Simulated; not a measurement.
SnS$_{2}$ (CdI2 type)

```yaml
crystal:
  lattice:
    - [3.66069, 0.00000, 0.00000]
    - [-1.83035, 3.17025, 0.00000]
    - [0.00000, 0.00000, 5.96515]
  atoms:
    - { symbol: Sn, position: [0.00000, 0.00000, 0.00000] }
    - { symbol: S, position: [0.33333, 0.66667, 0.24552] }
    - { symbol: S, position: [0.66667, 0.33333, 0.75448] }
```

The slice is a (0001) plane (indices of the conventional cell) through the point (0.667, 0.333, 0.754) (fractional), spanned by u = [110] and v = [1 -1 0] in vectors of this cell: u (3.66 Å) and v (6.34 Å, at 90° to u). It covers one period; positions are fractions (u, v).

All values below come from r2SCAN+rVV10 (plane waves to 500 eV, PAW, scalar-relativistic). k mesh 10×10×6. Inside the PAW spheres the values are not all-electron values, and peaks at nuclei hang on which shells count as valence. SnS2 was relaxed with its symmetry unable to fall.

Problem. Predict the map of the valence electron density on the slice.

Solution. 
```
|%%@@@@@@@@%%####******####%%@@@@@@@@|
|@@@@@@@@@@%%####******####%%@@@@@@@@|
|@@@@@@@@%%%%####******####%%%%@@@@@@|
|@@@@@@%%%%####**********####%%%%@@@@|
|%%%%%%%%######**********######%%%%%%|
|##########******************########|
|************************************|
|****++************##************++**|
|++++++++******##########******++++++|
|====++++****####%%%%%%####****++++==|
|====++****##%%%%%%@@%%%%%%##****++==|
|++++++**##%%%%@@@@@@@@@@%%%%##**++++|
|++++**####%%@@@@@@@@@@@@@@%%####**++|
|++++**##%%@@@@@@@@@@@@@@@@@@%%##**++|
|++****##%%@@@@@@%%%%%%@@@@@@%%##****|
|****####%%@@@@@@%%  %%@@@@@@%%####**|
|****####%%@@@@@@@@%%@@@@@@@@%%####**|
|****####%%@@@@@@@@@@@@@@@@@@%%####**|
|****####%%%%@@@@@@@@@@@@@@%%%%####**|
|******####%%%%@@@@@@@@@@%%%%####****|
|******######%%%%%%%%%%%%%%######****|
|**********##################********|
|************************************|
|##************++******++************|
|######******++++++++++++++******####|
|%%%%####****++++======++++****####%%|
|@@%%%%%%##****++======++****##%%%%%%|
|@@@@@@%%%%##**++++++++++**##%%%%@@@@|
|@@@@@@@@%%####**++++++**####%%@@@@@@|
|@@@@@@@@@@%%##**++++++**##%%@@@@@@@@|
|%%%%@@@@@@%%##****++****##%%@@@@@@%%|
|  %%@@@@@@%%####******####%%@@@@@@%%|
```
Scale: ten equal steps from -3.00 (start of ' ') to 0.06 (end of '@'), in the order ' .:-=+*#%@'. Values: log₁₀ of the valence density in e/Å³. The map has 18 points along u (two characters each, u = 0 at the left) and 32 along v (v = 0 in the bottom row). The scale is logarithmic, as a density can span decades between atoms and voids; values under 0.001 e/Å³ are set to 0.001.
